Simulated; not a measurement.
Level of theory: DFT, PBEsol, scalar-relativistic, no spin polarisation; plane waves to 600 eV with PAW datasets, Γ-centred 6×6×6 mesh, 0.05 eV Gaussian smearing. The datasets are the program's generated set soft_2.

A compound XBi3 has these computed properties.

| Item | Value |
| --- | --- |
| Space group | Pm-3m (No. 221) |
| Conventional cell | a = 5.027 Å, b = 5.027 Å, c = 5.027 Å, α = 90.00°, β = 90.00°, γ = 90.00° |
| Volume | 31.76 Å³/atom |
| Band gap | zero (metallic) |
| Density of states at the Fermi level | 0.65 states/(eV·atom) |
| f electrons (orthogonalised atomic orbitals) | X 0.55 |
| Formation energy from the elements (0 K, uncorrected) | -0.59 eV/atom |
| Bulk modulus (Birch–Murnaghan) | 57 GPa |
| Pressure derivative B0′ | 4.0 |

Sites: X on 1a, Bi on 3c.

Problem. Which element is X?
A. Ac
B. Ra
C. Pa
D. Th

Solution. A. X is Ac, so the compound is AcBi3.

This is a trial structure made by placing the elements on a prototype's sites, so it needn't be the stable form.

These numbers lack spin–orbit coupling.

Timing: 5 of the runs behind this (PBEsol single point; inputs of 4 atoms) needed 8.3 to 29 s of wall time each (median 8.8 s), on 4 threads (processor not recorded). The program was a development build.
